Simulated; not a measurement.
input.yaml:

```yaml
crystal:
  lattice:
    - [0.0, 4.2426422359, 4.2426422359]
    - [4.2426422359, 0.0, 4.2426422359]
    - [4.2426422359, 4.2426422359, 0.0]
  atoms:
    - { symbol: Ra, position: [0.0, 0.0, 0.0] }
    - { symbol: Te, position: [0.25, 0.25, 0.25] }
basis:
  ecutwfc: 600
  ecutrho_ratio: 5
kpoints:
  mp_grid: { grid: [4, 4, 4] }
hamiltonian:
  xc: pbe
scf:
  occupations: { method: gaussian, width: 0.05 }
output:
  forces: true
  stress: true
  eigenvalues: true
```

Launched as:
```sh
dft run input.yaml --threads 4 --pin off --max-ram 6144MiB --backend cpu --events-out ev --progress --plain --runs-dir out
```

This is a trial structure: the heavier alkaline earths' oxides and chalcogenides take the rock-salt structure.

**Question.** Predict the main results.

**Answer.** Pressure -2.0 GPa, gap on the mesh 1.89 eV (PBE, scalar-relativistic).

The output:

```
Pseudopotentials: kind: paw
Pseudopotential: Ra, paw, valence charge 20, recommended cutoff 540 eV (normal), Ra.paw
Pseudopotential: Te, paw, valence charge 16, recommended cutoff 420 eV (normal), Te.paw
Crystal: 2 atoms, lattice volume = 152.735 Å³
Basis set: ecut = 600 eV, 5029 PW (Γ), exchange–correlation on 108×108×108 points (8 copies of the dense FFT grid, shifted against one another)
Bands: 22, of which v1, the nominal top of the filled ones, is band 18 counted from 1 (17 counted from 0)
Symmetry: 24 space group operations
Space group: F-43m (ITA 216), of the structure as read, at distance tolerance 5.3e-5 Å
k-points: 8 of 64 (time reversal used)
Initial density: superposition of atomic densities (chi_scale 0.1, normalization cell, long waves kept (reshape's long-wave potential 0.00 eV rms))
Initial wavefunctions: pseudopotential atomic-orbital guess
Functional: x = pbe(κ = 0.804, μ = 0.21951), c = pbe(β = 0.06672)
```

SCF trace (energy estimate counted from the last row):
| iteration | ΔE (eV) | density residual (eV) |
| --- | --- | --- |
| 1 | -1.109 | 2.97e0 |
| 2 | -0.141 | 4.82e-1 |
| 3 | 0.008 | 8.46e-2 |
| 4 | 0.009 | 6.08e-3 |
| 5 | 1.9e-03 | 4.43e-4 |
| 6 | 1.6e-04 | 2.36e-5 |
| 7 | 1.5e-05 | 1.50e-6 |
| 8 | 1.0e-06 | 1.27e-7 |
| 9 | 0.000 | 1.35e-8 |

```
SCF 1 converged in 9 iterations: F = -22340.858891 eV  dr2 = 1.35e-8
SCF converged after 9 iterations
Free energy (F): -22340.858891 eV
E sigma→0 (E₀):  -22340.858891 eV
Fermi energy:    3.551919 eV
--- Forces (eV/Å), atoms counted from 1 ---
  atom   1  Ra     0.00000000     0.00000000     0.00000000
  atom   2  Te     0.00000000     0.00000000     0.00000000
--- Stress (GPa, compression-positive) ---
       -1.978423       0.000000       0.000000
        0.000000      -1.978423       0.000000
        0.000000       0.000000      -1.978423
  P = ⅓ Tr σ = -1.9784 GPa (-19.784 kbar)
```

It took of the order of 10 core-seconds on a shared host.

Total energies depend on the potentials used, so only differences within one code and one set of settings carry meaning.

Kohn–Sham gaps of semilocal functionals lie under measured ones, often by a third or more. Scalar-relativistic only: spin–orbit splittings of the heavy atoms' levels are missing.
